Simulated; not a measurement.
## Cu$_{2}$Se, first-principles data

Cu$_{2}$Se:
Space group F-43m (No. 216); a = 5.804 Å, b = 5.804 Å, c = 5.804 Å, α = 90.00°, β = 90.00°, γ = 90.00°

| atom | site | symmetry | x | y | z |
|---|---|---|---|---|---|
| Cu | 4c | -43m | 0.2500 | 0.2500 | 0.2500 |
| Cu | 4b | -43m | 0.5000 | 0.5000 | 0.5000 |
| Se | 4a | -43m | 0.0000 | 0.0000 | 0.0000 |
(The calculation used a cell of 3 atoms; values per cell refer to that cell.)

Space group F-43m (No. 216); conventional cell a = 5.8036 Å, b = 5.8036 Å, c = 5.8036 Å, α = 90.00°, β = 90.00°, γ = 90.00°.

Method: the unnamed program at the PBE level (PAW). Geometry: relaxed at this level of theory. Other levels are named where they apply.

Cell and energy:

```yaml
volume_per_atom: 16.29 Å³
density: 7.00 g/cm³
Formation energy from the elements (no fitted shifts): 0.042 eV/atom
```

Electronic structure:

```yaml
electronic_character: metallic (no gap)
Density of states at the Fermi level: 0.06 states/eV per atom (mean over ±0.08 eV)
```

Mechanics:

```yaml
Bulk modulus (Birch–Murnaghan fit): 88.0 GPa
Pressure derivative B′: 4.8
```

The workflow started from an entry of the Crystallography Open Database (COD). Its standing as an ambient phase is unchecked. The PBE relaxation kept the symmetry of its start; its stability against distortions is not shown here. No spin polarisation was allowed. The references are the lowest solids computed at this level, not always the standard phases. Spin–orbit coupling is left out wherever it is not named.

Potentials: the later of the program's two PAW sets.
